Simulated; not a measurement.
With PBE (plane waves, PAW), TaRu in the L1₀ or tetragonal B2 structure (P4/mmm) relaxes to a = 3.056 Å, c = 3.424 Å. Against the elements it lies at -0.31 eV/atom, with no fitted shifts.

Electronic character: metallic (no gap).

The bulk modulus is 251 GPa.

The workflow started from an entry of the Crystallography Open Database (COD), which files this formula under 2 space groups. Its standing as an ambient phase is unchecked. The cell was relaxed with PBE under the symmetry of its start; whether a distortion lowers the energy is not shown. No spin polarisation was allowed. Axis ratios of metals converge slowly with the k-mesh, so a and c are less sure than the volume. The references are the lowest solids computed at this level, not always the standard phases. Spin–orbit coupling is left out wherever it is not named.

Potentials: the later of the program's two PAW sets.
